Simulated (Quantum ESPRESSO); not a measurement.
## CdHClO (P6₃mc) under strain

```yaml
crystal:
  lattice:
    - [3.73494, 0.00000, 0.00000]
    - [-1.86747, 3.23455, 0.00000]
    - [0.00000, 0.00000, 10.41954]
  atoms:
    - { symbol: Cd, position: [0.66667, 0.33333, 0.49169] }
    - { symbol: Cd, position: [0.33333, 0.66667, 0.99169] }
    - { symbol: H, position: [0.00000, 0.00000, 0.32022] }
    - { symbol: H, position: [0.00000, 0.00000, 0.82022] }
    - { symbol: Cl, position: [0.66667, 0.33333, 0.15360] }
    - { symbol: Cl, position: [0.33333, 0.66667, 0.65360] }
    - { symbol: O, position: [0.00000, 0.00000, 0.41408] }
    - { symbol: O, position: [0.00000, 0.00000, 0.91408] }
```
The cell was made here from a computed Materials Project entry: atoms relaxed in the unchanged cell (PBE without dispersion, pw.x of a modified build of Quantum ESPRESSO, symmetry kept). The parent is CdHClO in P6₃mc; whether this form has been observed was not checked. Stability against distortions was not tested.

The last row's change in full: strained by +2 % along the unique axis and by -1 % across it, atoms relaxed (PBE, pw.x of Quantum ESPRESSO); the other rows go along the same path.

Method: field gradients by the PAW reconstruction of the field gradient on a scalar-relativistic PBE ground state (Quantum ESPRESSO, JTH datasets), 30 Ha, k-mesh 7×7×3 through Γ. Values are those of the named site's first atom. Cores are frozen. Against all-electron runs on small test molecules, this scheme's |Vzz| missed by −3 to +1 % on H, −3 to −9 % on Cl, −2 to +6 % on O. Cd had no test against all-electron runs.

Unchanged cell: Vzz Cd (a.u.) = 0.651, Vzz Cl (a.u.) = 0.198, Vzz O (a.u.) = 0.924.

Question: How do these values move along the path (axial strain (%): -2, +2)?

Answer: 
```tsv
axial strain (%)	Vzz Cd (a.u.)	Vzz Cl (a.u.)	Vzz O (a.u.)
-2	0.698	0.169	0.906
0	0.651	0.198	0.924
+2	0.594	0.235	0.945
```
